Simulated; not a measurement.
AgI:
Space group F-43m (No. 216); a = b = c = 6.5765 Å, α = β = γ = 90.00°

```csv
atom,site,symmetry,x,y,z
Ag,4c,-43m,0.2500,0.2500,0.2500
I,4a,-43m,0.0000,0.0000,0.0000
```
(The calculation used a cell of 2 atoms; values per cell refer to that cell.)

Relaxed with r²SCAN.

Task: Decompose the optical modes at the zone centre into irreducible representations, and say which are infrared and Raman allowed.

Result: Point group -43m: Γ_opt = T2. Infrared: T2. Raman: T2.

Task: Assign frequencies (DFPT, plane-wave PAW r²SCAN; without the LO–TO term).

Result: T2 96 cm⁻¹.

The r²SCAN relaxation kept the symmetry of its start; phonons on a q-mesh show no instability. The run is not spin-polarised. Spin–orbit coupling is left out wherever it is not named.

Potentials: the later of the program's two PAW sets.
